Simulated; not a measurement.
A starting guess for Os:

```
CELL_PARAMETERS angstrom
      2.74000     0.00000     0.00000
     -1.37000     2.37291     0.00000
      0.00000     0.00000     4.32646
ATOMIC_POSITIONS crystal
  Os 0.33333 0.66667 0.75000
  Os 0.66667 0.33333 0.25000
```

What pressure does r²SCAN (plane waves, PAW) find here?

-1.5 GPa.

Cell and atoms are relaxed under the start's symmetry. What changes?

The volume shrinks by 0.3 % and the energy changes by 0 meV/atom; space group P6_3/mmc. Structure at the end of this first relaxation, on a 14×14×8 k-mesh:
```
CELL_PARAMETERS angstrom
      2.73908     0.00000     0.00000
     -1.36954     2.37211     0.00000
      0.00000     0.00000     4.31461
ATOMIC_POSITIONS crystal
  Os 0.33333 0.66667 0.75000
  Os 0.66667 0.33333 0.25000
```

The r²SCAN relaxation kept the symmetry of its start. No spin polarisation was allowed. Spin–orbit coupling is left out wherever it is not named.

Potentials: the later of the program's two PAW sets.
